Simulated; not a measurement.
In r²SCAN in a plane-wave PAW code, Ti in the diamond structure (Fd-3m) relaxes to a = 6.119 Å. Ti has 4 nearest neighbours from 2.65 Å (tetrahedral).

Electronic character: metallic (no gap). The magnetic state found is ferromagnetic.

The bulk modulus is 330 kbar.

The start of the workflow was typed in or built on a structure type; neither database checked (COD, Materials Project) lists it. It is not the phase usual at ambient conditions (space group No. 194). Symmetry was held in the r²SCAN relaxation; whether a distortion lowers the energy is not shown. Magnetic state: ferromagnetic, chosen from 4 collinear starts compared on coarse meshes (ties went to the first, and starts can fall back to one state), not a proven ground state. Other orbital occupations within this spin state were not tried.

Potentials: the earlier of the program's two PAW sets. The files were generated under PBE; for other functionals the program regenerates the frozen cores, and for LDA and PBEsol the local potential too.
